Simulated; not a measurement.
Cs (fcc (Cu type)), relaxed with PBEsol (plane waves, PAW): a = 7.5697 Å, b = 7.5697 Å, c = 7.5697 Å, α = 90.00°, β = 90.00°, γ = 90.00°.

```
Property              Result
--------------------  ------
B₀ by P(V) fit (GPa)     2.1
```

The same phase is relaxed and computed with r²SCAN in the same code. What are the cell and these values now?

a = b = c = 7.9118 Å, α = β = γ = 90.00°.

* **B₀ by P(V) fit (GPa)**: 1.8

Not the usual ambient phase: Cs, fcc (Cu type). All cells were relaxed under the symmetry of their starts (and spin orders); stability against distortions was not tested throughout. Scalar-relativistic: spin–orbit coupling is off unless named, which matters more the heavier the elements.

Potentials: the later of the program's two PAW sets.

The program is a plane-wave DFT code.
